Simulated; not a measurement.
**Question.** Each is relaxed and computed with an electronic-structure code at the PBE level (PAW). Which is the only one with a gap?
A. ZrSi, NiAs type
B. BaZrO3, cubic perovskite
C. Zr3Ge, Fm-3m (Ge on 4a, Zr on 4b, Zr on 8c)
D. ZrGe, NiAs type

**Answer.** B, BaZrO3, cubic perovskite. BaZrO3: gap 3.18 eV (indirect); Zr3Ge: metal; ZrSi: metal; ZrGe: metal. Constructed cells (a structure type filled with these elements, in neither database checked): Zr3Ge, Fm-3m (Ge on 4a, Zr on 4b, Zr on 8c); ZrSi, NiAs type; ZrGe, NiAs type. Unstable at this level: BaZrO3, cubic perovskite. All cells were relaxed under the symmetry of their starts (and spin orders); stability against distortions was not tested throughout. Rows with no word on spin ran without spin polarisation. Spin–orbit coupling is left out wherever it is not named.

Potentials: the later of the program's two PAW sets.
